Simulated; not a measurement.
AlN (rock salt, Fm-3m) under volume change, plane-wave PAW PBE, scaled uniformly.

```csv
V (Å³/atom),E − E(relaxed) (meV/atom),P (GPa),gap on the k-mesh (eV)
7.672,62.7,28.63,5.15
7.925,26.4,17.62,5.04
8.178,[?],[?],[?]
8.431,0.0,0.00,4.44
8.684,5.7,-7.02,4.16
8.937,[?],[?],[?]
9.190,46.5,-18.23,3.65
```

Task: What belongs in the gaps?

Result: 
- 8.178, E − E(relaxed) (meV/atom): 6.3
- 8.178, P (GPa): 8.15
- 8.178, gap on the k-mesh (eV): 4.73
- 8.937, E − E(relaxed) (meV/atom): 21.6
- 8.937, P (GPa): -13.05
- 8.937, gap on the k-mesh (eV): 3.90

Task: What does a third-order Birch–Murnaghan fit give for V₀, B₀ and B′?

Result: V₀ = 8.43 Å³/atom, B₀ = 251 GPa, B′ = 4.0.

Task: How does the gap respond to pressure, and is the response steady over the range?

Result: The gap sampled on this mesh widens under compression, from 4.44 eV at 0 GPa to 4.73 eV at 8.15 GPa. The response isn't steady: between 17.62 and 28.63 GPa the gap grows only from 5.04 to 5.15 eV, so a straight line through all the points would understate the slope near equilibrium.

This is a known high-pressure phase of the composition, computed here without temperature effects. The starting cell of the series was relaxed at zero pressure with PBE under the symmetry of its start; at that volume, phonons on a q-mesh show no instability.

Potentials: the later of the program's two PAW sets.
